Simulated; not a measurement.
How far is this Si₂Bi₂Te from the hull?

Method: DFT PBE, scalar-relativistic, plane waves, PAW. Settings: cutoff 420 eV, Γ-centred meshes spaced at most about 0.3 Å⁻¹, and about 0.25 Å⁻¹ or finer for metals (2π included), Gaussian smearing. No spin polarisation.

Formation energies are uncorrected and refer to the elements' standard structures at the same level.

All energies are static (0 K, no zero-point motion). Spin–orbit coupling, which can matter for Bi and Te, is left out. The reference form of Te is held partly by dispersion forces, which this level lacks.

The competitors are the elements and 8 reference phases of this chemical system (from databases or known types: Bi2Te, Bi2Te3, Bi4Te3, Bi8Te9, BiTe, BiTe3, SiTe, SiTe2), relaxed at the same level; other known phases may be missing.

The candidate was reached from: random cell.

```
CELL_PARAMETERS angstrom
-3.07231 3.07231 3.95866
3.07231 -3.07231 3.95866
3.07231 3.07231 -3.95866
ATOMIC_POSITIONS crystal
Si 0.85611 0.85611 0.00000
Si 0.14389 0.14389 0.00000
Bi 0.50000 0.00000 0.50000
Bi 0.00000 0.50000 0.50000
Te 0.50000 0.50000 0.00000
```

The lowest competing mixture at this composition:

```json
{"phase": "Si", "space group": "-", "source": "element", "share of atoms": "0.4000", "ΔE_f (eV/atom)": "-0.0007"}
{"phase": "Bi", "space group": "-", "source": "element", "share of atoms": "0.1333", "ΔE_f (eV/atom)": "-0.0015"}
{"phase": "Bi4Te3", "space group": "R-3m (No. 166)", "source": "COD", "share of atoms": "0.4667", "ΔE_f (eV/atom)": "-0.174"}
```

The lowest database cells of Si (-0.0007) and Bi (-0.0015) lie slightly below the reference, hence the non-zero entries.

Q: What are the hull's energy here, the candidate's formation energy and its margin?

A: The hull lies at -0.082 eV/atom, the weighted sum of the last column. The candidate has 0.550 eV/atom, which is 0.63 eV/atom above it. The candidate matches no cell in the subsets of the Crystallography Open Database and the Materials Project at hand. A phase this far over the hull is unlikely to be made. It holds Si–Si pairs (shortest 2.28 Å).
